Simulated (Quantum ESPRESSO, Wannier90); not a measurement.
## Wannierisation of TaS₂ monolayer

```
begin unit_cell_cart
ang
    3.3376302735    0.0000000000    0.0000000000
   -1.6688151367    2.8904726053    0.0000000000
    0.0000000000    0.0000000000   17.1014286430
end unit_cell_cart
begin atoms_frac
Ta  -0.3333333333  0.3333333333 -0.0000440362
S    0.0000000000  0.0000000000 -0.0906774723
S    0.0000000000  0.0000000000  0.0906774723
end atoms_frac
```

Materials Project entry mp-10014; symmetrised, unrelaxed at this level. Method: PBEsol plane waves in Quantum ESPRESSO 7.5 (PseudoDojo norm-conserving files, 47 Ry, no spin polarisation, no spin-orbit coupling), Bloch states on a 12×12×1 mesh through Γ, Wannier90 4.0.1. Density: 12×12×1 mesh, cold smearing 0.01 Ry. The layer is cut from the bulk entry, unrelaxed, and repeats every 17.1 Å along c. Spin-orbit coupling is left out although heavy elements are present.

A tight-binding model is made by disentanglement and projection with no localisation steps (num_iter = 0), so the 11 orbitals stay atom-like: hydrogen-like Ta: d; S: p, axes along x, y, z; frozen window up to 1.50 eV relative to the Fermi level. It follows pw.x to 0.4 meV rms for states up to 1.0 eV relative to the Fermi level. Matrix elements depend on this choice of orbitals and windows.

The 20 largest hoppings ⟨m,0|H|n,R⟩ between different sites (one of each Hermitian pair; signs follow the real orbitals' lobes; the list may end inside a set of equal values):

| m | n | R | distance of the centres (Å) | t (eV) |
|---|---|---|---|---|
| Ta1 dyz | S2 py | 0 1 0 | 2.40 | -1.680 |
| Ta1 dyz | S3 py | 0 1 0 | 2.40 | 1.678 |
| S3 pz | S2 pz | 0 0 0 | 3.22 | 1.134 |
| Ta1 dxy | S2 px | 0 1 0 | 2.32 | -1.111 |
| Ta1 dxy | S3 px | 0 1 0 | 2.32 | -1.109 |
| S2 px | Ta1 dxz | 0 0 0 | 2.41 | -1.101 |
| S2 px | Ta1 dxz | 1 0 0 | 2.41 | -1.101 |
| S3 px | Ta1 dxz | 0 0 0 | 2.41 | 1.099 |
| S3 px | Ta1 dxz | 1 0 0 | 2.41 | 1.099 |
| S2 px | Ta1 dyz | 0 0 0 | 2.41 | 1.003 |
| S2 py | Ta1 dxz | 0 0 0 | 2.44 | 1.003 |
| S2 px | Ta1 dyz | 1 0 0 | 2.41 | -1.003 |
| S2 py | Ta1 dxz | 1 0 0 | 2.44 | -1.003 |
| S3 px | Ta1 dyz | 0 0 0 | 2.42 | -1.002 |
| S3 py | Ta1 dxz | 0 0 0 | 2.44 | -1.002 |
| S3 px | Ta1 dyz | 1 0 0 | 2.42 | 1.002 |
| S3 py | Ta1 dxz | 1 0 0 | 2.44 | 1.002 |
| Ta1 dyz | S3 pz | 0 1 0 | 2.51 | 0.991 |
| Ta1 dyz | S2 pz | 0 1 0 | 2.51 | 0.989 |
| S2 py | Ta1 dx2-y2 | 0 0 0 | 2.38 | -0.979 |
